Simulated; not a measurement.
ZnCu:
```
ZnCu
1.0
    2.90756     0.00000     0.00000
    0.00000     2.90756     0.00000
    0.00000     0.00000     2.90756
Zn Cu
1 1
Direct
  0.50000   0.50000   0.50000
  0.00000   0.00000   0.00000
```

Relaxed with PBEsol. Special points in fractions of this cell's reciprocal vectors: Γ (0.000, 0.000, 0.000); X (0.000, 0.500, 0.000); M (0.500, 0.500, 0.000); R (0.500, 0.500, 0.500).

Problem. List the band energies nearest the Fermi level at these points for the unnamed program at the PBEsol level (PAW).

Solution. In eV from the Fermi level; about four levels below and three above (degenerate sets whole), none deeper than 8.9 eV; points with the same levels are listed once.

| k | below | above |
|---|---|---|
| Γ | -3.67 -3.67 -2.77 -2.77 -2.77 | 6.27 6.27 6.27 |
| X | -3.38 -3.38 -2.86 -2.02 | 11.98 11.98 12.55 12.55 |
| M | -2.92 -2.92 -2.52 -2.07 -2.07 | 1.93 2.21 14.28 |
| R | -4.47 -4.47 -4.47 -2.50 -2.50 | 4.07 4.38 4.38 4.38 |

Space group Pm-3m (CsCl type). The PBEsol relaxation kept the symmetry of its start. No spin polarisation was allowed.

Potentials: the earlier of the program's two PAW sets. The files were generated under PBE; for other functionals the program regenerates the frozen cores, and for LDA and PBEsol the local potential too.
